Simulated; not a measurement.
NiO:
```
CELL_PARAMETERS angstrom
      2.61344     0.00000     0.00000
      0.00000     2.61344     0.00000
      0.00000     0.00000     2.61344
ATOMIC_POSITIONS crystal
  Ni 0.00000 0.00000 0.00000
  O  0.50000 0.50000 0.50000
```
Starting moments (μB, in the order of the atoms Ni O): 1.4 0.6.

This is the PBE-relaxed structure.

Question: All from PBE (plane waves, PAW), unless another level is named. Estimate the electronic character.

Answer: metallic (no gap).

Question: What about the formation energy from the elements (no fitted shifts)?

Answer: 0.025 eV/atom.

Question: Next, the density of states at the Fermi level?

Answer: 0.94 states/eV per atom (mean over ±0.08 eV).

Space group Pm-3m (CsCl type). A made-up cell: these elements were put on the sites of a structure type; neither database checked (COD, Materials Project) lists it. It is not the phase usual at ambient conditions (space group No. 225). The cell was relaxed with PBE under the symmetry of its start; whether a distortion lowers the energy is not shown. Spin order of the final state: ferromagnetic, chosen from 5 collinear starts compared on coarse meshes (ties went to the first, and starts can fall back to one state), not a proven ground state. No Hubbard U is applied. The compound may be a true metal, but semilocal functionals without U, or a wrong spin order, can also close a gap. The references are the lowest solids computed at this level, not always the standard phases (solids in place of the gases).

Potentials: the earlier of the program's two PAW sets.
